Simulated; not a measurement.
Given:

TmB2:
```cif
data_B2Tm
_chemical_formula_sum 'B2 Tm1'
_space_group_name_H-M_alt 'P 1'
_space_group_IT_number 1
_cell_length_a 3.25022
_cell_length_b 3.25022
_cell_length_c 3.77393
_cell_angle_alpha 90.000
_cell_angle_beta 90.000
_cell_angle_gamma 120.000
loop_
_space_group_symop_operation_xyz
  'x, y, z'
loop_
_atom_site_label
_atom_site_type_symbol
_atom_site_fract_x
_atom_site_fract_y
_atom_site_fract_z
_atom_site_occupancy
B1 B 0.33333 0.66667 0.50000 1
B2 B 0.66667 0.33333 0.50000 1
Tm1 Tm 0.00000 0.00000 0.00000 1
```
Starting moments (μB, in the order of the atoms B B Tm): 0.0 0.0 1.8.

This is the r²SCAN-relaxed structure.

Problem. All from plane-wave PAW r²SCAN, unless another level is named. Predict the electronic character.

Solution. metallic (no gap).

Problem. What about the density of states at the Fermi level?

Solution. 0.64 states/eV per atom (mean over ±0.08 eV).

Space group P6/mmm. The workflow started from an entry of the Crystallography Open Database (COD). Its standing as an ambient phase is unchecked. Symmetry was held in the r²SCAN relaxation; whether a distortion lowers the energy is not shown. Magnetic state: ferromagnetic, the only order run, not a proven ground state. The cell computed holds one magnetic atom, so no antiferromagnetic order was within reach. Caveat: open 4f shells can settle in a state that is not the lowest. Other orbital occupations within this spin state were not tried. No Hubbard U is applied. Spin–orbit coupling is left out wherever it is not named.

Potentials: the later of the program's two PAW sets.
